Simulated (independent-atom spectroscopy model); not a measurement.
## Fe₇Ge₄: ion backscattering

Material: Fe₇Ge₄, density 8.057 g/cm³ (from a DFT-relaxed cell). Calculated for a thin film: kinematic factor at the mean atomic weight, Rutherford cross section in the laboratory frame with L'Ecuyer screening, area = atoms × cross section. Energy loss, isotope splitting and nuclear resonances are left out, resolution is ideal, and atoms about as light as the ion give no peak.

Conditions: 2.3 MeV ⁴He ions, scattering angle 170°.

```
energy (keV)  assignment  relative intensity  kinematic factor  cross section (b/sr)
        1730          Fe               100.0            0.7520                 0.663
        1848          Ge                86.8            0.8033                  1.01
```
